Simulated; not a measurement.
The relaxed structure here is a generated cell of InAs: the first start was made by a random draw of sites in a space group, and the end was not matched to a known phase here, so it may be hypothetical. Known forms of InAs include space group No. 216.

A relaxed structure of InAs. Space group I-43m (No. 217). Level of theory: r2SCAN (plane waves to 500 eV, PAW, scalar-relativistic).

```cif
data_As4In4
_chemical_formula_sum 'As4 In4'
_space_group_name_H-M_alt 'P 1'
_space_group_IT_number 1
_cell_length_a 6.20478
_cell_length_b 6.20478
_cell_length_c 6.20478
_cell_angle_alpha 109.471
_cell_angle_beta 109.471
_cell_angle_gamma 109.471
loop_
_space_group_symop_operation_xyz
  'x, y, z'
loop_
_atom_site_label
_atom_site_type_symbol
_atom_site_fract_x
_atom_site_fract_y
_atom_site_fract_z
_atom_site_occupancy
As1 As 0.42473 0.42473 0.42473 1
As2 As 0.00000 0.00000 0.57527 1
As3 As 0.00000 0.57527 0.00000 1
As4 As 0.57527 0.00000 0.00000 1
In1 In 0.00000 0.50000 0.50000 1
In2 In 0.50000 0.00000 0.50000 1
In3 In 0.50000 0.50000 0.00000 1
In4 In 0.00000 0.00000 0.00000 1
```

For InAs, the volume per atom comes out as 22.99 Å³ and the density is 6.85 g/cm³. The band gap comes out as zero (metallic) and the density of states at the Fermi level is about 0.50 states/eV/atom (0.05 eV Fermi–Dirac broadening, 9×9×9 k-mesh). The shortest distances comes out as As–In 2.64 Å; In–In 3.58 Å and the k-mesh is 9×9×9.

Band energies at high-symmetry points (eV from the Fermi level; labels of this space group; no spin-orbit coupling), from −5 eV up to 4.4 eV:

```
point                                                                                             energies
-----  ---------------------------------------------------------------------------------------------------
Γ             -4.73 -4.38 -4.38 -4.38 -4.26 -4.26 -4.26 -3.96 -3.96 -1.94 -0.48 -0.48 -0.48 1.49 1.49 3.49
H         -2.05 -2.05 -2.05 -1.33 -1.22 -1.22 -1.22 0.67 0.67 0.67 2.05 2.05 2.05 3.36 3.36 3.36 3.58 3.58
N      -4.84 -3.34 -3.01 -2.50 -1.44 -1.05 -0.98 -0.76 -0.26 -0.22 1.07 1.75 2.16 3.16 3.37 3.65 4.09 4.35
P                 -4.86 -2.46 -2.46 -2.08 -2.08 -2.08 -1.98 -1.98 -1.98 1.44 1.44 1.44 2.80 4.28 4.28 4.28
```

No spin polarisation in the result.

The run could not lose the symmetry of its start, so the end can be a saddle point.
